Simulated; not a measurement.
SrCeN$_{2}$:
```
CELL_PARAMETERS angstrom
      1.80809     1.04390     5.92016
     -1.80809     1.04390     5.92016
      0.00000    -2.08781     5.92016
ATOMIC_POSITIONS crystal
  N  0.23540 0.23540 0.23540
  N  0.76460 0.76460 0.76460
  Ce 0.50000 0.50000 0.50000
  Sr 0.00000 0.00000 0.00000
```

This is the PBEsol-relaxed structure.

All from PBEsol (plane waves, PAW), unless another level is named. Give the gap with spin–orbit coupling.

0.93 eV.

Give the hole effective mass with spin–orbit coupling.

0.49, 0.97, 1.6 mₑ (principal values).

What about the weight of the valence-edge state by species (Voronoi cells)?

N 77 %, Ce 16 %, Sr 7 %.

Space group R-3m. The workflow started from an entry of the Crystallography Open Database (COD). Whether it is the stable phase at ambient conditions was not checked. Symmetry was held in the PBEsol relaxation; its stability against distortions is not shown here. The workflow began spin-polarised and lost its moments. The 4f shell is in the valence. No Hubbard U is applied. Spin–orbit coupling is left out wherever it is not named.

Potentials: the later of the program's two PAW sets.
